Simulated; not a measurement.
A starting guess for GePt3:

```xyz
8
Lattice="4.9054 0.0000 0.0000 0.0000 4.9054 0.0000 0.0000 0.0000 4.9054" Properties=species:S:1:pos:R:3 pbc="T T T"
Pt     1.2264     0.0000     2.4527
Pt     3.6791     0.0000     2.4527
Pt     0.0000     2.4527     1.2264
Pt     0.0000     2.4527     3.6791
Pt     2.4527     1.2264     0.0000
Pt     2.4527     3.6791     0.0000
Ge     0.0000     0.0000     0.0000
Ge     2.4527     2.4527     2.4527
```

Problem. What pressure does DFT-PBEsol with PAW potentials find here?

Solution. 14.6 GPa.

Problem. Cell and atoms are relaxed under the start's symmetry. What changes?

Solution. The volume grows by 6.2 % and the energy changes by -39 meV/atom; space group Pm-3n. Structure at the end of this first relaxation, on a coarse k-mesh:
```xyz
8
Lattice="5.0043 0.0000 0.0000 0.0000 5.0043 0.0000 0.0000 0.0000 5.0043" Properties=species:S:1:pos:R:3 pbc="T T T"
Pt     1.2511     0.0000     2.5022
Pt     3.7533     0.0000     2.5022
Pt     0.0000     2.5022     1.2511
Pt     0.0000     2.5022     3.7533
Pt     2.5022     1.2511     0.0000
Pt     2.5022     3.7533     0.0000
Ge     0.0000     0.0000     0.0000
Ge     2.5022     2.5022     2.5022
```

A made-up cell: these elements were put on the sites of a structure type; neither database checked (COD, Materials Project) lists it. Whether it is the stable phase at ambient conditions was not checked. The PBEsol (later HSE06) relaxation kept the symmetry of its start; whether a distortion lowers the energy is not shown. The run is not spin-polarised. Spin–orbit coupling is left out wherever it is not named.

Potentials: the later of the program's two PAW sets.
